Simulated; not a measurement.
CaSi₃Pt:
```
CELL_PARAMETERS angstrom
     -2.11349     2.11349     4.91913
      2.11349    -2.11349     4.91913
      2.11349     2.11349    -4.91913
ATOMIC_POSITIONS crystal
  Ca 0.00195 0.00195 0.00000
  Si 0.40252 0.40252 0.00000
  Si 0.26140 0.76140 0.50000
  Si 0.76140 0.26140 0.50000
  Pt 0.64415 0.64415 0.00000
```

Relaxed with r²SCAN. Special points in fractions of this cell's reciprocal vectors: Γ (0.000, 0.000, 0.000); X (0.000, 0.000, 0.500); P (0.250, 0.250, 0.250); N (0.000, 0.500, 0.000); M (0.500, 0.500, -0.500); S (0.296, 0.704, -0.296); S0 (-0.296, 0.296, 0.296); R (-0.092, 0.092, 0.500); G (0.500, 0.500, -0.092).

**Question.** List the band energies nearest the Fermi level at these points for DFT-r²SCAN with PAW potentials.

**Answer.** In eV from the Fermi level; about four levels below and three above (degenerate sets whole), none deeper than 8.9 eV; points with the same levels are listed once.

| k | below | above |
|---|---|---|
| Γ | -3.66 -3.09 -2.32 -2.32 | 0.19 0.19 0.32 |
| X | -3.90 -3.35 -2.68 -2.42 | 2.10 3.63 3.72 |
| P | -4.29 -2.76 -2.76 -2.74 | 1.55 3.86 3.86 |
| N | -2.44 -1.29 -0.48 -0.08 | 2.29 2.42 2.55 |
| M | -3.48 -3.48 -2.44 -0.80 | 1.80 1.80 2.03 |
| S | -2.77 -2.30 -1.61 -0.20 | 0.42 2.05 3.11 |
| R | -3.79 -3.32 -2.12 -2.04 | 2.00 3.49 3.84 |

Space group I4mm. The workflow started from a Materials Project entry (that database holds measured and hypothetical structures alike); the Crystallography Open Database copy checked does not list it. Whether it is the stable phase at ambient conditions was not checked. The cell was relaxed with r²SCAN under the symmetry of its start; whether a distortion lowers the energy is not shown. The run is not spin-polarised. Spin–orbit coupling is left out wherever it is not named.

Potentials: the later of the program's two PAW sets.
